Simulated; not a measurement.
According to DFT-r²SCAN with PAW potentials, Ti2BiN in the hexagonal phase (P6_3/mmc; Ti on 4f, Bi on 2c, N on 2a) relaxes to a = 3.299 Å, c = 13.057 Å. N has 6 nearest neighbours from 2.13 Å (octahedral). Its formation energy from the elements is -0.97 eV/atom, with no fitted shifts.

Electronic character: metallic (no gap). Gap from r²SCAN with spin–orbit coupling: none (metallic). The magnetic state found is non-magnetic (starting moments vanished).

An equation-of-state fit gives a bulk modulus of 130 GPa. The relaxed-ion elastic constants in GPa are C11 = 228, C12 = 145, C13 = 69.2, C33 = 200, C44 = 61.8. The elastic constants imply a Debye temperature near 341 K. Bader charges are Ti +1.39, Bi -0.83, N -1.96 e.

The start of the workflow was typed in or built on a structure type; neither database checked (COD, Materials Project) lists it. Whether it is the stable phase at ambient conditions was not checked. The r²SCAN relaxation kept the symmetry of its start; whether a distortion lowers the energy is not shown. The workflow began spin-polarised and lost its moments. As this level gives no gap, shear constants depend on the k-mesh and smearing (Fermi–Dirac, 0.1 eV here). The references are the lowest solids computed at this level, not always the standard phases (solids in place of the gases). Spin–orbit coupling is left out wherever it is not named.

Potentials: the later of the program's two PAW sets.
